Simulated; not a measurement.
Values for one crystal, relaxed and computed with PBEsol in a plane-wave PAW code; other levels are named.

* **Volume per atom**: 13.04 Å³
* **Band gap**: 0.78 eV (indirect)
* **Bulk modulus (Birch–Murnaghan fit)**: 227 GPa
* **Formation energy from the elements (no fitted shifts)**: -163 kJ/mol of atoms
* **HSE06 gap on the PBEsol cell**: 1.90 eV
* **Conduction-band minimum**: at Γ
* **Electron effective mass with spin–orbit coupling, band 2 of 2 at the edge**: 0.15 along [100], 0.18 along [110], 0.24 along [111] (mₑ)

Q: Pick the material that matches.
(A) GaN, zinc blende
(B) SrHfO3, cubic perovskite
(C) BN, rock salt
(D) Hf3N4, Fd-3m (Hf on 16d, Hf on 8a, N on 32e)

A: D, Hf3N4, Fd-3m (Hf on 16d, Hf on 8a, N on 32e)

The workflow started from a Materials Project entry (that database holds measured and hypothetical structures alike); the Crystallography Open Database copy checked does not list it. COD files the formula under space group No. 220. Its standing as an ambient phase is unchecked. Symmetry was held in the PBEsol relaxation; whether a distortion lowers the energy is not shown. The run is not spin-polarised. The references are the lowest solids computed at this level, not always the standard phases (solids in place of the gases). Spin–orbit coupling is left out wherever it is not named.

Potentials: the later of the program's two PAW sets.
